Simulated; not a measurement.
# AlB2-type AcAl2

Level of theory: DFT, PBE, scalar-relativistic, no spin polarisation; plane waves to 600 eV with PAW datasets, Γ-centred 10×10×8 mesh, 0.05 eV Gaussian smearing; PAW files: the program's generated set soft_2.

```cif
data_structure
_symmetry_space_group_name_H-M 'P6/mmm'
_symmetry_Int_Tables_number 191
_cell_length_a 4.5253
_cell_length_b 4.5253
_cell_length_c 4.7049
_cell_angle_alpha 90.000
_cell_angle_beta 90.000
_cell_angle_gamma 120.000
_cell_volume 83.44
loop_
_atom_site_label
_atom_site_type_symbol
_atom_site_symmetry_multiplicity
_atom_site_Wyckoff_symbol
_atom_site_fract_x
_atom_site_fract_y
_atom_site_fract_z
_atom_site_occupancy
Ac1 Ac 1 a 0.00000 0.00000 0.00000 1
Al1 Al 2 d 0.33333 0.66667 0.50000 1
```

The start was a prototype's sites filled with these elements, not a measured cell.

The cell above was scaled in volume, and shape and atoms were relaxed at each volume within its symmetry. Energies are counted from the cell above.

```tsv
V (Å³/atom)	ΔE (meV/atom)	P from the stress (GPa)
26.284	16.97	3.65
26.701	8.83	2.58
27.257	2.22	1.26
27.813	0.00	0.07
28.370	1.67	-1.00
28.926	6.92	-1.99
29.760	20.86	-3.31
30.595	41.19	-4.45
```

Task: Do the energies and the pressures agree? Compare −ΔE/ΔV between neighbouring points (1 meV/Å³ = 0.1602 GPa) with the mean of their pressures.

Result: 
```
interval (Å³/atom)  −ΔE/ΔV (GPa)  mean P (GPa)
    26.28 to 26.70           3.1           3.1
    26.70 to 27.26           1.9           1.9
    27.26 to 27.81           0.6           0.7
    27.81 to 28.37          -0.5          -0.5
    28.37 to 28.93          -1.5          -1.5
    28.93 to 29.76          -2.7          -2.7
    29.76 to 30.59          -3.9          -3.9
```
They differ by 0.03 GPa at most.

Task: What do the two routes give for V0, B0 and B0′?

Result: A third-order Birch–Murnaghan fit of the energies: V0 = 27.85 Å³/atom, B0 = 57 GPa, B0′ = 3.8. A polynomial of P in ln V, with B = −dP/d ln V at P = 0: V0 = 27.85 Å³/atom, B0 = 57 GPa, B0′ = 3.8.

B0·V0 = 56.6 GPa × 27.85 Å³ = 9.84 eV/atom sets the scale: near the minimum ΔE ≈ ½ B0 V0 x², with x = V/V0 − 1, and a pressure of 0.6 GPa squeezes the volume by about 1 %. At the ends of the curve: x = −5.6 % predicts 15.5 meV/atom and the run gives 17.0; x = +9.9 % predicts 48.0 meV/atom and the run gives 41.2. Compression costs more and expansion less than the parabola says, since the crystal stiffens as it shrinks; B0′ measures that.

For elements this heavy, spin–orbit coupling would shift levels and gaps; it isn't included here. The run is a metal.

Wall time of the runs with 3 atoms in the input, where recorded: PBE fixed-volume relaxation (7 runs), 19 to 26 s each; PBE single point, 52 s. They ran on 2 threads (processor not recorded). The times give a sense of scale, and aren't a controlled comparison. The program was a development build.
